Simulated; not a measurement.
hypothetical TeO2 (fluorite)

```cif
data_O8Te4
_chemical_formula_sum 'Te4 O8'
_space_group_name_H-M_alt 'Fm-3m'
_space_group_IT_number 225
_space_group_name_Hall '-F 4 2 3'
_cell_length_a 5.33527
_cell_length_b 5.33527
_cell_length_c 5.33527
_cell_angle_alpha 90.000
_cell_angle_beta 90.000
_cell_angle_gamma 90.000
loop_
_atom_site_label
_atom_site_type_symbol
_atom_site_symmetry_multiplicity
_atom_site_Wyckoff_symbol
_atom_site_fract_x
_atom_site_fract_y
_atom_site_fract_z
_atom_site_occupancy
Te1 Te 4 a 0.00000 0.00000 0.00000 1
O1 O 8 c 0.25000 0.25000 0.25000 1
```
(The calculation used a cell of 3 atoms; values per cell refer to that cell.)

Trigonal deformation path: ratio = (stretch along [111]) / (stretch normal to [111]), with the cubic cell at 1. The volume and, as far as symmetry lets them, the atoms relax at each ratio.

Level of theory: r2SCAN (plane waves to 500 eV, PAW, scalar-relativistic). E is the zero-smearing estimate. Some relaxations began with atoms very close together and may have settled on another branch. Meshes differ from point to point; differences under 0.01 eV/atom mean nothing. k meshes: 10×10×10, 11×11×11. Spin-orbit coupling is left out, though Te is heavy. TeO2 was placed on the fluorite prototype; in this space group it isn't among the measured cells at hand, so it is a hypothetical phase, unless it forms under other conditions; the measured ambient cells at hand have space group No. 19 or 61 or 92. TeO2 was relaxed with its symmetry unable to fall. The zero of ΔE is the cubic cell at ratio 1.

Task: Give the computed ΔE (eV/atom) at ratio = 0.500, 0.726, 0.783, 0.840, 1.011, 1.126, 1.183, 1.240.

Result: 
| ratio | ΔE (eV/atom) |
|---|---|
| 0.500 | 0.93 |
| 0.726 | 0.22 |
| 0.783 | 0.14 |
| 0.840 | 0.08 |
| 1.011 | 0.00 |
| 1.126 | 0.03 |
| 1.183 | 0.05 |
| 1.240 | 0.07 |

(Under strain, the slope of the energy per volume gives the stress and its curvature an elastic modulus.)
